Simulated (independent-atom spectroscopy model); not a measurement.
Simulated for a thin foil from relativistic binary-encounter-Bethe cross sections with tabulated yields, Coster-Kronig feeding and branching; no absorption or detector response. Only a fixed set of main lines is modelled (Kα, Kβ; from Sc Lℓ, Lη, Lα, Lβ1-4,6,15, Lγ1-3; from Gd Mα and Mβ, which are rough), and Siegbahn partners within 80 eV are merged at their weighted mean. Lines under 0.5 % are left out. Conditions: 60 keV beam, spectrum up to 20 keV.

Q: Which composition gives this spectrum?

| energy (keV) | relative intensity |
| --- | --- |
| 0.525 | 100.0 |
| 1.582 | 2.5 |
| 1.649 | 0.92 |
| 1.806 | 62.5 |
| 1.872 | 26.8 |
| 1.943 | 3.7 |
| 2.422 | 94.0 |
| 2.525 | 47.7 |
| 9.419 | 2.1 |
| 10.731 | 4.0 |
| 10.839 | 34.9 |
| 12.480 | 0.52 |
| 12.691 | 1.6 |
| 12.976 | 7.5 |
| 13.024 | 12.5 |
| 13.211 | 1.7 |
| 14.142 | 22.8 |
| 15.248 | 2.6 |
| 15.832 | 3.6 |

In this model the signal per atom, relative to the largest, is 0.355 for the peak at 0.525, 0.665 for the peak at 1.806, 1.00 for the peak at 2.422.

A. Sr₅Bi₃O₁₂
B. Sr₄Bi₂O
C. SrBi₅O₉
D. SrBiO₃

A: D. Assignments: 0.525 O Kα1,2, 1.582 Sr Lℓ, 1.649 Sr Lη, 1.806 Sr Lα1,2, 1.872 Sr Lβ1, 1.943 Sr Lβ3,4, 2.422 Bi Mα1,2, 2.525 Bi Mβ, 9.419 Bi Lℓ, 10.731 Bi Lα2, 10.839 Bi Lα1, 12.480 Bi Lβ6, 12.691 Bi Lβ4, 12.976 Bi Lβ2,15, 13.024 Bi Lβ1, 13.211 Bi Lβ3, 14.142 Sr Kα1,2, 15.248 Bi Lγ1, 15.832 Sr Kβ1,3. Intensity over signal per atom gives O 100.0/0.355 ≈ 280, Sr 62.5/0.665 ≈ 94, Bi 94.0/1.00 ≈ 94, in the ratio 3 : 1 : 1.
